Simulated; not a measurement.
HgSe (zinc blende)

```
HgSe
1.0
    0.00000     3.09174     3.09174
    3.09174     0.00000     3.09174
    3.09174     3.09174     0.00000
Se Hg
1 1
Cartesian
  1.54587   1.54587   1.54587
  0.00000   0.00000   0.00000
```

In each cell atom 2 (Hg, nearest neighbour Se at 2.678 Å; its periodic images, 4.4 Å or more away, move with it) moves by s·(1.000, 0.000, 0.000) (along Cartesian x), the rest being held.

These are r2SCAN (plane waves to 500 eV, PAW, scalar-relativistic) values and carry that method's errors. k mesh 8×8×8 (Γ-centred), Fermi-Dirac smearing 0.05 eV. E stands for the smeared free energy. With partly filled bands, energies and forces of such displacements shift with the k mesh and the smearing. At this level the bands of HgSe touch or barely overlap. HgSe was relaxed with its symmetry unable to fall. Spin-orbit coupling is left out, though Hg is heavy. ΔE is measured from the undisplaced structure.

Successive frames, forces in eV/Å:

| frame | ΔE (eV/cell) | F on Se1 | F on Hg2 |
|---|---|---|---|
| s = 0.270 Å | 0.098 | (0.706, 0.000, 0.000) | (-0.706, 0.000, 0.000) |
| s = 0.216 Å | 0.063 | (0.574, 0.000, 0.000) | (-0.574, 0.000, 0.000) |
| s = 0.162 Å | 0.036 | (0.438, 0.000, 0.000) | (-0.438, 0.000, 0.000) |
| s = 0.108 Å | 0.016 | (0.297, 0.000, 0.000) | (-0.297, 0.000, 0.000) |

**Question.** What are the energy and the forces in the next frame, s = 0.054 Å?

**Answer.** ΔE (eV/cell) = 0.004.

```
atom      Fx     Fy     Fz
----  ------  -----  -----
Se1    0.150  0.000  0.000
Hg2   -0.150  0.000  0.000
```

(For displaced atoms, the force is minus the slope of the energy, and its curvature is a force constant, which sets phonon frequencies.)
